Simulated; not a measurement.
Al$_{4}$C$_{3}$ in space group R-3m (No. 166; Al on 6c, Al on 6c, C on 6c, C on 3a) under volume change, plane-wave PAW HSE06, shape and atoms relaxed at each volume.

| V (Å³/atom) | E − E(relaxed) (meV/atom) | P (GPa) |
|---|---|---|
| 10.388 | ___ | ___ |
| 10.730 | 24.6 | 12.08 |
| 11.073 | 5.9 | 5.61 |
| 11.415 | 0.0 | 0.01 |
| 11.758 | ___ | ___ |
| 12.100 | 20.2 | -9.03 |
| 12.443 | 43.5 | -12.65 |

**Question.** Some entries are withheld; supply them.

**Answer.** 
- 11.758, E − E(relaxed) (meV/atom): 5.3
- 11.758, P (GPa): -4.84
- 10.388, E − E(relaxed) (meV/atom): 58.2
- 10.388, P (GPa): 19.57

**Question.** What does a third-order Birch–Murnaghan fit give for V₀, B₀ and B′?

**Answer.** V₀ = 11.42 Å³/atom, B₀ = 173 GPa, B′ = 3.8.

The workflow started from a Materials Project entry (that database holds measured and hypothetical structures alike); the Crystallography Open Database files this formula in space group No. 166, but the cells were not matched. Whether it is the stable phase at ambient conditions was not checked. The HSE06 relaxation kept the symmetry of its start; whether a distortion lowers the energy is not shown.

Potentials: the later of the program's two PAW sets.
